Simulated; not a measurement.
An input:

Input:
```yaml
crystal:
  lattice:
    - [-2.606619, 2.606619, 5.136847]
    - [2.606619, -2.606619, 5.136847]
    - [2.606619, 2.606619, -5.136847]
  atoms:
    - { symbol: Zn, position: [0.75, 0.25, 0.5] }
    - { symbol: Zn, position: [0.0, 0.0, 0.0] }
    - { symbol: Si, position: [0.25, 0.75, 0.5] }
    - { symbol: Si, position: [0.5, 0.5, 0.0] }
    - { symbol: P, position: [0.1324, 0.125, 0.5074] }
    - { symbol: P, position: [0.6176, 0.625, 0.4926] }
    - { symbol: P, position: [0.375, 0.8676, 0.9926] }
    - { symbol: P, position: [0.875, 0.3824, 0.0074] }
kpoints:
  mp_grid: { grid: [7, 7, 7] }
basis: { xc_grid: 2 }
hamiltonian:
  xc: pbesol
  pseudopotentials: { kind: paw }
scf:
  occupations: { method: gaussian, width: 0.05 }
relax:
  f_tol: 0.02
  max_steps: 150
  cell: {}
output: { eigenvalues: true }
```

Question: How many symmetry operations and irreducible k-points will the run report?

Answer: 8 operations, 40 of 343 k-points.

Question: With a cutoff of 420 eV, how many plane waves at Γ?

Answer: 2745.

It took around 2.3 core-minutes (rough) on shared server cores.

Space group I-42d (chalcopyrite). The cell was relaxed with PBEsol under the symmetry of its start.

Potentials: the later of the program's two PAW sets.

The program is a plane-wave DFT code.
